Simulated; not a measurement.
Input file for the program:

Input:
```yaml
crystal:
  lattice:
    - [3.2930199891, 0.0, 0.0]
    - [-1.6465099945, 2.8518389657, 0.0]
    - [0.0, 0.0, 14.8928022424]
  atoms:
    - { symbol: Zr, position: [0.6666666667, 0.3333333333, 0.9162172836] }
    - { symbol: Zr, position: [0.3333333333, 0.6666666667, 0.0837827164] }
    - { symbol: Zr, position: [0.3333333333, 0.6666666667, 0.4162172836] }
    - { symbol: Zr, position: [0.6666666667, 0.3333333333, 0.5837827164] }
    - { symbol: In, position: [0.6666666667, 0.3333333333, 0.25] }
    - { symbol: In, position: [0.3333333333, 0.6666666667, 0.75] }
    - { symbol: N, position: [0.0, 0.0, 0.0] }
    - { symbol: N, position: [0.0, 0.0, 0.5] }
kpoints:
  mp_grid: { grid: [14, 14, 3] }
hamiltonian:
  xc: r2scan
  pseudopotentials: { kind: paw }
scf:
  occupations: { method: gaussian, width: 0.05 }
relax:
  f_tol: 0.002
  max_steps: 60
  cell: { stress_tol: 0.015 }
output: { eigenvalues: true }
```

Output (shortened):

```
Pseudopotential: Zr, paw, valence charge 12
Pseudopotential: In, paw, valence charge 13
Pseudopotential: N, paw, valence charge 5
Functional definition: r2SCAN
Crystal: 8 atoms, lattice volume = 139.861 Å³
Basis set: ecut = 500 eV, 3487 PW (Γ), exchange–correlation on 100×100×480 points (64 copies of the dense FFT grid, shifted against one another)
Bands: 51, of which v1, the nominal top of the filled ones, is band 42 counted from 1 (41 counted from 0)
Symmetry: 24 space group operations
Space group: P63/mmc (ITA 194), of the structure as read, at distance tolerance 5.2e-5 Å
k-points: 48 of 588
SCF iter   1: F=—  HF=-28783.008904 eV  |F-HF|=—  |Δ(HF+E_count)|=         —  Δρ=9.95e-3  dr2=2.25e-1  dr2_τ=2.26e-1  ethr=1.77e-3  ⟨swp⟩=6.6  Hψ=9051  notcnv=0  defer=9
preconditioner: auto → Kerker (q_TF=auto, 2.506 Å⁻¹)
SCF iter   2: F=—  HF=-28783.194655 eV  |F-HF|=—  |Δ(HF+E_count)|=   1.86e-1  Δρ=5.55e-3  dr2=7.68e-2  dr2_τ=1.96e-3  ethr=2.68e-4  ⟨swp⟩=2.3  Hψ=4403  notcnv=0  defer=142
SCF iter   3: F=—  HF=-28783.187843 eV  |F-HF|=—  |Δ(HF+E_count)|=   6.81e-3  Δρ=1.40e-3  dr2=8.39e-3  dr2_τ=2.60e-4  ethr=9.14e-5  ⟨swp⟩=2.4  Hψ=3558  notcnv=0  defer=142
SCF iter   4: F=—  HF=-28783.187890 eV  |F-HF|=—  |Δ(HF+E_count)|=   4.75e-5  Δρ=1.19e-3  dr2=2.52e-3  dr2_τ=3.15e-4  ethr=9.99e-6  ⟨swp⟩=2.0  Hψ=3549  notcnv=0  defer=142
SCF iter   5: F=—  HF=-28783.187523 eV  |F-HF|=—  |Δ(HF+E_count)|=   3.67e-4  Δρ=2.15e-4  dr2=3.32e-4  dr2_τ=1.20e-5  ethr=3.00e-6  ⟨swp⟩=2.0  Hψ=3534  notcnv=0  defer=142
SCF iter   6: F=—  HF=-28783.187490 eV  |F-HF|=—  |Δ(HF+E_count)|=   3.31e-5  Δρ=8.11e-5  dr2=2.10e-5  dr2_τ=3.37e-7  ethr=3.95e-7  ⟨swp⟩=2.0  Hψ=2843  notcnv=0  defer=142
SCF iter   7: F=—  HF=-28783.187546 eV  |F-HF|=—  |Δ(HF+E_count)|=   5.56e-5  Δρ=2.07e-5  dr2=7.08e-7  dr2_τ=3.74e-8  ethr=2.50e-8  ⟨swp⟩=2.1  Hψ=3730  notcnv=0  defer=142
SCF iter   8: F=-28783.187546 eV  HF=-28783.187546 eV  |F-HF|=1.48e-8  |Δ(HF+E_count)|=   3.04e-7  Δρ=4.09e-6  dr2=3.07e-8  dr2_τ=9.74e-10  ethr=1.19e-10  ⟨swp⟩=12.1  Hψ=11213  notcnv=0
SCF 1 converged in 8 iterations: F = -28783.187546 eV  dr2 = 3.07e-8
relax step   1: F+E_penalty+E_count = -28783.18754604 eV  Δ(F+E_penalty+E_count) = +0.000e0 eV  max|allowed force component| = 5.435e-2 eV/Å  Δτ_max = 0.0000 Å  P = +0.016 GPa  Ω = 139.861 Å³  (8 SCF iters, dr2 threshold 1.00e-7 eV, accepted)
Crystal: 8 atoms, lattice volume = 139.456 Å³
Basis set: ecut = 500 eV, 3481 PW (Γ), exchange–correlation on 100×100×480 points (64 copies of the dense FFT grid, shifted against one another)
iter 1 solved again at ethr=9.24e-6 eV; its pass at ethr=3.10e-3 eV (dr2=7.76e-3 eV) is discarded
SCF iter   1: F=—  HF=-28783.178377 eV  |F-HF|=—  |Δ(HF+E_count)|=         —  Δρ=1.01e-3  dr2=6.79e-3  dr2_τ=1.66e-2  ethr=9.24e-6  ⟨swp⟩=1.8  Hψ=9628  notcnv=0
preconditioner: auto → Kerker (q_TF=auto, 2.507 Å⁻¹)
SCF iter   2: F=—  HF=-28783.187031 eV  |F-HF|=—  |Δ(HF+E_count)|=   8.65e-3  Δρ=5.43e-4  dr2=2.53e-3  dr2_τ=2.26e-5  ethr=8.08e-6  ⟨swp⟩=2.0  Hψ=4067  notcnv=0
SCF iter   3: F=—  HF=-28783.186713 eV  |F-HF|=—  |Δ(HF+E_count)|=   3.18e-4  Δρ=1.86e-4  dr2=3.12e-4  dr2_τ=8.27e-6  ethr=3.01e-6  ⟨swp⟩=2.0  Hψ=2658  notcnv=0
SCF iter   4: F=—  HF=-28783.186679 eV  |F-HF|=—  |Δ(HF+E_count)|=   3.40e-5  Δρ=9.31e-5  dr2=1.86e-5  dr2_τ=1.23e-6  ethr=3.71e-7  ⟨swp⟩=2.0  Hψ=2760  notcnv=0
SCF iter   5: F=—  HF=-28783.186736 eV  |F-HF|=—  |Δ(HF+E_count)|=   5.66e-5  Δρ=5.48e-5  dr2=4.02e-6  dr2_τ=5.23e-7  ethr=2.21e-8  ⟨swp⟩=2.0  Hψ=3695  notcnv=0
SCF iter   6: F=-28783.186736 eV  HF=-28783.186736 eV  |F-HF|=1.72e-8  |Δ(HF+E_count)|=   4.59e-8  Δρ=9.54e-6  dr2=1.79e-7  dr2_τ=7.65e-9  ethr=2.20e-10  ⟨swp⟩=5.0  Hψ=11779  notcnv=0
SCF 2 converged in 6 iterations: F = -28783.186736 eV  dr2 = 1.79e-7
relax step   2: F+E_penalty+E_count = -28783.18673566 eV  Δ(F+E_penalty+E_count) = +8.104e-4 eV  max|allowed force component| = 9.877e-2 eV/Å  Δτ_max = 0.0080 Å  P = +0.167 GPa  Ω = 139.456 Å³  energy of the carried Pulay correction = +1.880e-4 eV  (6 SCF …
Crystal: 8 atoms, lattice volume = 139.786 Å³
iter 1 solved again at ethr=3.97e-6 eV; its pass at ethr=3.10e-3 eV (dr2=3.33e-3 eV) is discarded
SCF iter   1: F=—  HF=-28783.183948 eV  |F-HF|=—  |Δ(HF+E_count)|=         —  Δρ=6.72e-4  dr2=2.95e-3  dr2_τ=7.47e-3  ethr=3.97e-6  ⟨swp⟩=2.2  Hψ=9833  notcnv=0
preconditioner: auto → Kerker (q_TF=auto, 2.506 Å⁻¹)
SCF iter   2: F=—  HF=-28783.187985 eV  |F-HF|=—  |Δ(HF+E_count)|=   4.04e-3  Δρ=3.57e-4  dr2=1.05e-3  dr2_τ=1.13e-5  ethr=3.51e-6  ⟨swp⟩=2.0  Hψ=4080  notcnv=0
SCF iter   3: F=—  HF=-28783.187861 eV  |F-HF|=—  |Δ(HF+E_count)|=   1.24e-4  Δρ=1.31e-4  dr2=1.61e-4  dr2_τ=5.54e-6  ethr=1.25e-6  ⟨swp⟩=2.0  Hψ=2641  notcnv=0
SCF iter   4: F=—  HF=-28783.187834 eV  |F-HF|=—  |Δ(HF+E_count)|=   2.70e-5  Δρ=6.56e-5  dr2=7.75e-6  dr2_τ=4.38e-7  ethr=1.91e-7  ⟨swp⟩=2.0  Hψ=2776  notcnv=0
SCF iter   5: F=—  HF=-28783.187839 eV  |F-HF|=—  |Δ(HF+E_count)|=   4.88e-6  Δρ=1.86e-5  dr2=5.74e-7  dr2_τ=7.56e-8  ethr=9.23e-9  ⟨swp⟩=2.0  Hψ=3700  notcnv=0
SCF iter   6: F=—  HF=-28783.187892 eV  |F-HF|=—  |Δ(HF+E_count)|=   5.27e-5  Δρ=6.84e-6  dr2=7.89e-8  dr2_τ=6.47e-9  ethr=6.83e-10  ⟨swp⟩=2.0  Hψ=3693  notcnv=0
SCF iter   7: F=—  HF=-28783.187892 eV  |F-HF|=—  |Δ(HF+E_count)|=   1.83e-8  Δρ=1.88e-6  dr2=8.87e-9  dr2_τ=1.15e-10  ethr=9.40e-11  ⟨swp⟩=2.0  Hψ=3687  notcnv=0
SCF iter   8: F=—  HF=-28783.187892 eV  |F-HF|=—  |Δ(HF+E_count)|=   2.30e-9  Δρ=4.07e-7  dr2=3.52e-10  dr2_τ=9.74e-12  ethr=1.06e-11  ⟨swp⟩=2.4  Hψ=3944  notcnv=0
SCF iter  10: F=-28783.187892 eV  HF=-28783.187892 eV  |F-HF|=0.00e0  |Δ(HF+E_count)|=  7.28e-12  Δρ=3.56e-8  dr2=2.78e-12  dr2_τ=4.82e-14  ethr=1.00e-12  ⟨swp⟩=5.4  Hψ=9998  notcnv=0
SCF 3 converged in 10 iterations: F = -28783.187892 eV  dr2 = 2.78e-12
relax step   3: F+E_penalty+E_count = -28783.18789162 eV  Δ(F+E_penalty+E_count) = -3.456e-4 eV  max|allowed force component| = 1.521e-4 eV/Å  Δτ_max = 0.0027 Å  P = -0.003 GPa  Ω = 139.786 Å³  energy of the carried Pulay correction = +3.450e-5 eV  (10 SCF iters, accepted)
Crystal: 8 atoms, lattice volume = 139.786 Å³
iter 1 solved again at ethr=1.02e-7 eV; its pass at ethr=3.10e-3 eV (dr2=8.58e-5 eV) is discarded
SCF iter   1: F=—  HF=-28783.187799 eV  |F-HF|=—  |Δ(HF+E_count)|=         —  Δρ=8.18e-6  dr2=2.75e-9  dr2_τ=6.32e-9  ethr=1.02e-7  ⟨swp⟩=3.6  Hψ=15967  notcnv=0
preconditioner: auto → Kerker (q_TF=auto, 2.506 Å⁻¹)
SCF iter   2: F=—  HF=-28783.187850 eV  |F-HF|=—  |Δ(HF+E_count)|=   5.12e-5  Δρ=4.11e-6  dr2=8.45e-10  dr2_τ=5.72e-9  ethr=3.27e-12  ⟨swp⟩=3.8  Hψ=6320  notcnv=0
SCF iter   3: F=—  HF=-28783.187850 eV  |F-HF|=—  |Δ(HF+E_count)|=   1.43e-7  Δρ=1.54e-6  dr2=9.05e-11  dr2_τ=7.98e-10  ethr=1.01e-12  ⟨swp⟩=2.0  Hψ=3883  notcnv=0
SCF iter   4: F=—  HF=-28783.187850 eV  |F-HF|=—  |Δ(HF+E_count)|=   2.31e-8  Δρ=1.06e-7  dr2=1.00e-11  dr2_τ=2.29e-12  ethr=1.00e-12  ⟨swp⟩=2.0  Hψ=3035  notcnv=0
SCF iter   5: F=-28783.187850 eV  HF=-28783.187850 eV  |F-HF|=2.18e-11  |Δ(HF+E_count)|=  3.64e-11  Δρ=2.24e-8  dr2=1.15e-12  dr2_τ=2.23e-14  ethr=1.00e-12  ⟨swp⟩=6.7  Hψ=10086  notcnv=0
SCF 4 converged in 5 iterations: F = -28783.187850 eV  dr2 = 1.15e-12
relax step   4: F+E_penalty+E_count = -28783.18785013 eV  Δ(F+E_penalty+E_count) = +4.149e-5 eV  max|allowed force component| = 1.560e-4 eV/Å  Δτ_max = 0.0000 Å  P = -0.004 GPa  Ω = 139.786 Å³  stress off target by 5.02e-3 GPa  SCF on the basis re-selected at …
basis re-selected at this cell: Δ(F+E_penalty+E_count) = +4.149e-5 eV, ΔP =  0.000 GPa vs the last step
the relaxation is at rest under the 24 symmetry operations that the run kept from its start: a minimum is not shown …
SCF converged after 5 iterations
Stability not checked: this state was not tested for a lower state beside it, because too few of the mixer's solves of this state at the end of the SCF gave a …
Free energy (F): -28783.187850 eV
Harris-Foulkes:  -28783.187850 eV  (|F-HF|=2.18e-11)
Internal energy: -28783.184409 eV  (E = F + TS)
E sigma→0 (E₀):  -28783.186130 eV
Entropy (-TS):   -0.003441 eV (-0.430 meV/atom)
Fermi energy:    14.727281 eV
--- Per-component energies (eV) ---
  E_band       = -322.469318
  E_kinetic    = 2084.793762
  E_local      = -4713.868744  (includes V_loc(G=0)·N_el)
  E_nonlocal   = 1136.480007
  E_hartree    = 1656.531041
  E_xc         = -1150.220218
  E_vxc        = -1235.651510  (∫ρ·V_xc dr)
  E_paw        = -20505.903379  (= ΣΔE_a)
  E_vpaw       = -981.927896  (= ΣTr[D̂ρ^β])
  E_aug_tail   = 0.000090  (compensation charges beyond the density's cutoff)
  E_vtau       = 74.642880  (kinetic-family band-sum trace: ∫τ·v_τ [+ j·A + Jᵃ·Aᵃ] dr)
  E_ewald      = -7292.209964
  E_core_change = 1.212996  (= ΣΔE_core)
  E_smearing   = -0.003441  (= −TS)
  E_closure    = 0.000000  (closes the sum)
  Σ components = -28783.187850   (vs F -28783.187850, Δ=0.00e0)
  [band-id]    e_kinetic+e_local+e_nonlocal+2·e_hartree+e_vxc+e_vpaw+e_augmentation_tail+e_vtau = -322.469328   (vs E_band -322.469318, Δ=-9.64e-6)
--- Forces (eV/Å), atoms counted from 1 ---
  atom   1  Zr     0.00000000     0.00000000    -0.00015603
  atom   2  Zr     0.00000000     0.00000000     0.00015603
  atom   3  Zr     0.00000000     0.00000000    -0.00015603
  atom   4  Zr     0.00000000     0.00000000     0.00015603
  atom   5  In     0.00000000     0.00000000     0.00000000
  atom   6  In     0.00000000     0.00000000     0.00000000
  atom   7  N      0.00000000     0.00000000     0.00000000
  atom   8  N      0.00000000     0.00000000     0.00000000
  max |Σ_I F_I| component: 1.85e-17 eV/Å
--- Stress (GPa, compression-positive) ---
       -0.005017       0.000000       0.000000
        0.000000      -0.005017       0.000000
        0.000000       0.000000      -0.000491
  P = ⅓ Tr σ = -0.0035 GPa (-0.035 kbar)
--- Band table (eV; the first three rows and the last of 48) ---
  k-point 0: bands = ["-36.2656", "-36.2655", "-36.1601", "-36.1599", "-14.1252", "-14.1185", "-13.3854", "-13.3773", "-13.2956", "-13.2956", "-13.2955", "-13.2955", "-13.2230", "-13.2230", "-13.2230", "-13.2230", "-1.5904", "-1.5747", "-0.2765", "-0.2765", …
  k-point 1: bands = ["-36.2656", "-36.2655", "-36.1600", "-36.1599", "-14.1235", "-14.1202", "-13.3833", "-13.3793", "-13.2956", "-13.2956", "-13.2955", "-13.2955", "-13.2230", "-13.2230", "-13.2230", "-13.2230", "-1.5865", "-1.5787", "-0.2765", "-0.2765", …
  k-point 2: bands = ["-36.2606", "-36.2604", "-36.1574", "-36.1572", "-14.1151", "-14.1088", "-13.4044", "-13.3977", "-13.3155", "-13.3145", "-13.3088", "-13.3087", "-13.2536", "-13.2533", "-13.2253", "-13.2253", "-1.5666", "-1.5540", "-0.2834", "-0.2833", …
  k-point 47: bands = ["-36.1287", "-36.1287", "-36.1203", "-36.1203", "-14.0047", "-14.0047", "-13.8701", "-13.8695", "-13.8279", "-13.8273", "-13.6096", "-13.6093", "-13.4346", "-13.4338", "-13.4107", "-13.4101", "-1.2931", "-1.2904", "-0.2054", "-0.2038", …
--- Relaxed structure (3 steps of the walk, 2 accepted, 1 SCFs on fresh bases) ---
  F+E_penalty+E_count = -28783.18785013 eV   max|allowed force component| = 1.560e-4 eV/Å   (the final SCF, on the basis selected at the relaxed cell)
  cell:  # Å, volume = 139.7863 Å³
    - [3.29181376748974, -2.8857010042716997e-11, 0.0]
    - [-1.6459068837198791, 2.8507943471879047, 0.0]
    - [0.0, 0.0, 14.895788810197509]
  atoms:
    - { symbol: Zr, position: [0.6666666666666666, 0.3333333333333334, 0.9160361045914116] }
    - { symbol: Zr, position: [0.33333333333333337, 0.6666666666666669, 0.08396389540858847] }
    - { symbol: Zr, position: [0.33333333333333337, 0.6666666666666669, 0.4160361045914116] }
    - { symbol: Zr, position: [0.6666666666666666, 0.3333333333333334, 0.5839638954085884] }
    - { symbol: In, position: [0.6666666666666666, 0.3333333333333334, 0.25000000000000006] }
    - { symbol: In, position: [0.33333333333333337, 0.6666666666666669, 0.75] }
    - { symbol: N, position: [0.0, 0.0, 0.0] }
    - { symbol: N, position: [0.0, 0.0, 0.5000000000000001] }
```

Cost: roughly 3 core-minutes on shared cores.

Space group P6_3/mmc. The workflow started from a Materials Project entry (that database holds measured and hypothetical structures alike); the Crystallography Open Database copy checked does not list it. Its standing as an ambient phase is unchecked. The cell was relaxed with r²SCAN under the symmetry of its start; whether a distortion lowers the energy is not shown. The run is not spin-polarised. Spin–orbit coupling is left out wherever it is not named.

Potentials: the later of the program's two PAW sets.

The program is a plane-wave DFT code.
